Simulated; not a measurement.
TiC (CsCl type, space group No. 221) at seven volumes, PBEsol (plane waves, PAW), scaled uniformly. One row is withheld.

```
V (Å³/atom)  P (GPa)
-----------  -------
8.779          26.79
9.069          16.41
9.358              ?
9.648           0.00
9.937          -6.56
10.227        -12.26
10.516        -17.17
```

### Question
Fit the shown pressures and predict the withheld one.

### Answer
P = (3/2)B₀(x^(7/2) − x^(5/2))[1 + (3/4)(B′ − 4)(x − 1)] with x = (V₀/V)^(2/3). Least squares on the six rows gives V₀ = 9.647 Å³/atom, B₀ = 236 GPa, B′ = 3.93. At V = 9.358, x = 1.0205 and P = 7.62 GPa. The run itself gave 7.56 GPa.

Space group Pm-3m (CsCl type). A made-up cell: these elements were put on the sites of a structure type; neither database checked (COD, Materials Project) lists it. It is not the phase usual at ambient conditions (space group No. 225). Symmetry was held in the PBEsol relaxation. At this level the phase is mechanically unstable. The run is not spin-polarised.

Potentials: the earlier of the program's two PAW sets. The files were generated under PBE; for other functionals the program regenerates the frozen cores, and for LDA and PBEsol the local potential too.
